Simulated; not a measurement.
NbP:
```cif
data_Nb2P2
_chemical_formula_sum 'Nb2 P2'
_space_group_name_H-M_alt 'P 1'
_space_group_IT_number 1
_cell_length_a 6.11308
_cell_length_b 6.11308
_cell_length_c 6.11308
_cell_angle_alpha 148.483
_cell_angle_beta 148.483
_cell_angle_gamma 45.173
loop_
_space_group_symop_operation_xyz
  'x, y, z'
loop_
_atom_site_label
_atom_site_type_symbol
_atom_site_fract_x
_atom_site_fract_y
_atom_site_fract_z
_atom_site_occupancy
Nb1 Nb 0.00019 0.00019 0.00000 1
Nb2 Nb 0.75019 0.25019 0.50000 1
P1 P 0.58244 0.58244 0.00000 1
P2 P 0.33244 0.83244 0.50000 1
```

Relaxed with PBEsol.

Question: Decompose the optical modes at the zone centre into irreducible representations, and say which are infrared and Raman allowed.

Answer: Point group 4mm: Γ_opt = A1 + 2B1 + 3E. Infrared: A1, E. Raman: A1, B1, E.

Question: Assign frequencies (DFPT, the unnamed program at the PBEsol level (PAW)).

Answer: E 188, B1 257, E 333, A1 375, E 376, B1 390 cm⁻¹.

Subscripts of B labels follow the axes of the standard setting.

Space group I4_1md. Symmetry was held in the PBEsol relaxation; of distortions, only those at the zone centre were tested. The run is not spin-polarised. A small band overlap can be real or an error of a semilocal functional. As this level gives no gap, phonon frequencies hold no LO–TO term and depend on the k-mesh and smearing (Fermi–Dirac, 0.1 eV here).

Potentials: the earlier of the program's two PAW sets. The files were generated under PBE; for other functionals the program regenerates the frozen cores, and for LDA and PBEsol the local potential too.
